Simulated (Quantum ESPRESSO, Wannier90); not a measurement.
## Wannier functions of TiS₂ monolayer

Structure: Materials Project mp-2156, symmetrised, not relaxed again. Level: PBEsol, no spin polarisation, no spin-orbit coupling; pw.x of Quantum ESPRESSO at 68 Ry with PseudoDojo potentials, 12×12×1 k-points, Wannier90. Density: 12×12×1 mesh, cold smearing 0.01 Ry. The layer is cut from the bulk entry, unrelaxed, and repeats every 16.8 Å along c. The gap is small at this level and was sampled on the meshes and a path alone.

On the energy scale of pw.x, whose zero is arbitrary, the valence-band maximum lies at -1.26 eV.

Input w.win:

```
num_bands = 8
num_wann = 8
exclude_bands = 1-4,13-27
num_iter = 1000
conv_tol = 1.0e-10
conv_window = 4
write_hr = true
write_u_matrices = true
begin projections
f=-0.2423,-0.2378,-0.2972:s
f=-0.0075,0.0739,0.4331:s
f=-0.3785,-0.1776,-0.0092:s
f=-0.0311,0.0888,-0.2232:s
f=-0.1674,-0.4776,-0.0867:s
f=0.3450,0.3775,0.3156:s
f=-0.0933,-0.3758,-0.3986:s
f=0.4977,-0.3435,-0.0828:s
end projections
begin unit_cell_cart
ang
    3.4257400577    0.0000000000    0.0000000000
   -1.7128700288    2.9667779167    0.0000000000
    0.0000000000    0.0000000000   16.8047019512
end unit_cell_cart
begin atoms_frac
Ti   0.3333333333 -0.3333333333  0.0000161131
S    0.0000000000  0.0000000000 -0.0834499166
S   -0.3333333333  0.3333333333  0.0834499166
end atoms_frac
mp_grid = 12 12 1
begin kpoints
0.0000000000 0.0000000000 0.0000000000
0.0000000000 0.0833333333 0.0000000000
0.0000000000 0.1666666667 0.0000000000
... (141 more lines: the 12x12x1 mesh through Gamma)
end kpoints
```

Input of pw2wannier90.x that gives the overlap and projection files (equivalent; here they were cut from one run over all bands):

```
&inputpp
  outdir = './out'
  prefix = 'pwscf'
  seedname = 'w'
  write_amn = .true.
  write_mmn = .true.
/
```

Output w.wout (banner and timings cut):

```
                                    ------
                                    SYSTEM
                                    ------

                              Lattice Vectors (Ang)
                    a_1     3.425740   0.000000   0.000000
                    a_2    -1.712870   2.966778   0.000000
                    a_3     0.000000   0.000000  16.804702

                   Unit Cell Volume:     170.79308  (Ang^3)

                        Reciprocal-Space Vectors (Ang^-1)
                    b_1     1.834110   1.058924  -0.000000
                    b_2     0.000000   2.117848   0.000000
                    b_3     0.000000  -0.000000   0.373894

 *----------------------------------------------------------------------------*
 |   Site       Fractional Coordinate          Cartesian Coordinate (Ang)     |
 +----------------------------------------------------------------------------+
 | ti   1   0.33333  -0.33333   0.00002   |    1.71287  -0.98893   0.00027    |
 | s    1   0.00000   0.00000  -0.08345   |    0.00000   0.00000  -1.40235    |
 | s    2  -0.33333   0.33333   0.08345   |   -1.71287   0.98893   1.40235    |
 *----------------------------------------------------------------------------*
                                ------------
                                K-POINT GRID
                                ------------

             Grid size = 12 x 12 x  1      Total points =  144

 *---------------------------------- MAIN ------------------------------------*
 |  Number of Wannier Functions               :                 8             |
 |  Number of Objective Wannier Functions     :                 8             |
 |  Number of input Bloch states              :                 8             |
 |  Output verbosity (1=low, 5=high)          :                 1             |
 |  Timing Level (1=low, 5=high)              :                 1             |
 |  Optimisation (0=memory, 3=speed)          :                 3             |
 |  Length Unit                               :               Ang             |
 |  Post-processing setup (write *.nnkp)      :                 F             |
 |  Using Gamma-only branch of algorithms     :                 F             |
 *----------------------------------------------------------------------------*
 *------------------------------- WANNIERISE ---------------------------------*
 |  Total number of iterations                :              1000             |
 |  Number of CG steps before reset           :                 5             |
 |  Trial step length for line search         :             2.000             |
 |  Convergence tolerence                     :         0.100E-09             |
 |  Convergence window                        :                 4             |
 |  Iterations between writing output         :                 1             |
 |  Iterations between backing up to disk     :               100             |
 |  Write r^2_nm to file                      :                 F             |
 |  Write xyz WF centres to file              :                 F             |
 |  Write on-site energies <0n|H|0n> to file  :                 F             |
 |  Use guiding centre to control phases      :                 F             |
 |  Use phases for initial projections        :                 F             |
 *----------------------------------------------------------------------------*
 *-------------------------------- PLOTTING ----------------------------------*
 |  Plotting Hamiltonian in WF basis          :                 T             |
 *----------------------------------------------------------------------------*

       ... (k-mesh section left out)

 Starting a new Wannier90 calculation ...

 Reading overlaps from w.mmn

 Reading projections from w.amn

 *------------------------------- WANNIERISE ---------------------------------*
 +--------------------------------------------------------------------+<-- CONV
 | Iter  Delta Spread     RMS Gradient      Spread (Ang^2)            |<-- CONV
 +--------------------------------------------------------------------+<-- CONV

 ------------------------------------------------------------------------------
 Initial State
  WF centre and spread    1  ( -0.036010,  0.938074,  0.128659 )    10.67394297
  WF centre and spread    2  ( -2.027762,  1.161157,  0.869904 )    26.99503789
  WF centre and spread    3  ( -0.594623, -0.119861,  0.011993 )     3.37911322
  WF centre and spread    4  ( -0.141061,  0.345018, -1.362870 )     6.11174892
  WF centre and spread    5  (  0.481911, -0.718761, -1.115133 )     3.92754251
  WF centre and spread    6  (  1.365211,  1.081761,  1.531050 )     5.61808110
  WF centre and spread    7  ( -1.733618, -1.044980,  1.002669 )    54.12060335
  WF centre and spread    8  (  2.642947, -0.823551, -1.098012 )     5.02532660
  Sum of centres and spreads ( -0.043006,  0.818855, -0.031742 )   115.85139656

      0     0.116E+03     0.0000000000      115.8513965809  <-- CONV
        O_D=     57.6258125 O_OD=     45.2835460 O_TOT=    115.8513966 <-- SPRD
 ------------------------------------------------------------------------------
      1    -0.285E+02    11.0186726624       87.3115461221  <-- CONV
        O_D=     35.8521132 O_OD=     38.5173948 O_TOT=     87.3115461 <-- SPRD
      2    -0.148E+02     5.7323450738       72.5294339506  <-- CONV
        O_D=     26.1651322 O_OD=     33.4222637 O_TOT=     72.5294340 <-- SPRD
      3    -0.586E+01     5.6884557577       66.6735829816  <-- CONV
        O_D=     20.6841496 O_OD=     33.0473953 O_TOT=     66.6735830 <-- SPRD
      4    -0.679E+01     5.8683102985       59.8826957930  <-- CONV
        O_D=     14.3546585 O_OD=     32.5859992 O_TOT=     59.8826958 <-- SPRD
      5    -0.359E+01     5.9011003226       56.2975338883  <-- CONV
        O_D=     10.7585040 O_OD=     32.5969918 O_TOT=     56.2975339 <-- SPRD
       ... (lines left out)
    100    -0.224E-01     2.3093355179       36.1745365357  <-- CONV
        O_D=      2.1464425 O_OD=     21.0860560 O_TOT=     36.1745365 <-- SPRD
       ... (lines left out)
    200     0.162E+00    35.9252819989       37.2359355353  <-- CONV
        O_D=      3.7326955 O_OD=     20.5612019 O_TOT=     37.2359355 <-- SPRD
       ... (lines left out)
    300    -0.114E-01     1.8866118938       32.9042613109  <-- CONV
        O_D=      2.0318800 O_OD=     17.9303432 O_TOT=     32.9042613 <-- SPRD
       ... (lines left out)
    400    -0.198E-02     2.3680756404       30.9738745043  <-- CONV
        O_D=      1.9407716 O_OD=     16.0910649 O_TOT=     30.9738745 <-- SPRD
       ... (lines left out)
    500    -0.121E+01     3.5703435447       28.5215284941  <-- CONV
        O_D=      2.1037931 O_OD=     13.4756974 O_TOT=     28.5215285 <-- SPRD
       ... (lines left out)
    600    -0.123E-02     0.0424289066       15.2210661974  <-- CONV
        O_D=      0.0391530 O_OD=      2.2398752 O_TOT=     15.2210662 <-- SPRD
       ... (lines left out)
    700    -0.280E-04     0.0086751749       15.1892446226  <-- CONV
        O_D=      0.0394200 O_OD=      2.2077866 O_TOT=     15.1892446 <-- SPRD
       ... (lines left out)
    800    -0.163E-05     0.0014796981       15.1881251782  <-- CONV
        O_D=      0.0394337 O_OD=      2.2066535 O_TOT=     15.1881252 <-- SPRD
       ... (lines left out)
    900    -0.560E-07     0.0002957814       15.1880854856  <-- CONV
        O_D=      0.0394330 O_OD=      2.2066144 O_TOT=     15.1880855 <-- SPRD
       ... (lines left out)
    996    -0.988E-10     0.0000143223       15.1880840412  <-- CONV
        O_D=      0.0394330 O_OD=      2.2066130 O_TOT=     15.1880840 <-- SPRD
    997    -0.945E-10     0.0000128496       15.1880840411  <-- CONV
        O_D=      0.0394330 O_OD=      2.2066130 O_TOT=     15.1880840 <-- SPRD
    998    -0.129E-11     0.0000134004       15.1880840411  <-- CONV
        O_D=      0.0394330 O_OD=      2.2066130 O_TOT=     15.1880840 <-- SPRD
             <<<     Delta < 1.000E-10  over  4 iterations     >>>
             <<< Wannierisation convergence criteria satisfied >>>
 Final State
  WF centre and spread    1  (  0.000006,  0.543472, -0.966419 )     1.99054507
  WF centre and spread    2  ( -2.183479,  1.260630,  0.966639 )     1.98973644
  WF centre and spread    3  ( -1.712849,  0.445505,  0.966662 )     1.98974968
  WF centre and spread    4  ( -0.000005,  0.000079, -1.730254 )     1.62342822
  WF centre and spread    5  (  0.470691, -0.271780, -0.966524 )     1.99057347
  WF centre and spread    6  (  1.712829,  0.988920,  1.730163 )     1.62373148
  WF centre and spread    7  (  0.470630, -1.706128,  0.966699 )     1.98975224
  WF centre and spread    8  (  2.955048, -0.271772, -0.966518 )     1.99056741
  Sum of centres and spreads (  1.712871,  0.988925,  0.000448 )    15.18808402

         Spreads (Ang^2)       Omega I      =    12.942038045
        ================       Omega D      =     0.039433001
                               Omega OD     =     2.206612995
    Final Spread (Ang^2)       Omega Total  =    15.188084041
```
